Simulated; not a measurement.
MgSe:
```
MgSe
1.0
    0.00000     2.73606     2.73606
    2.73606     0.00000     2.73606
    2.73606     2.73606     0.00000
Mg Se
1 1
Direct
  0.50000   0.50000   0.50000
  0.00000   0.00000   0.00000
```

Tensor components refer to the Cartesian frame of this cell.

Problem. Give the high-frequency dielectric tensor and the Born effective charge tensors of the independent atoms from DFPT, r²SCAN in a plane-wave PAW code.

Solution. 
ε∞:
```
5.76  0.00  0.00
0.00  5.76  0.00
0.00  0.00  5.76
```
Z* of atom 1 (Mg), rows: field, columns: displacement, in e:
```
2.42  0.00  0.00
0.00  2.42  0.00
0.00  0.00  2.42
```
Z* of atom 2 (Se), rows: field, columns: displacement, in e:
```
-2.42   0.00   0.00
 0.00  -2.42   0.00
 0.00   0.00  -2.42
```

Static charges for comparison (Bader): Mg1 +1.69, Se2 -1.69 e. Born charges measure polarisation by displacement and can exceed these by far.

Space group Fm-3m (rock salt). The cell was relaxed with r²SCAN under the symmetry of its start; phonons on a q-mesh show no instability. The volume moved by -30 % from the start of the relaxation. Spin–orbit coupling is left out wherever it is not named.

Potentials: the later of the program's two PAW sets.
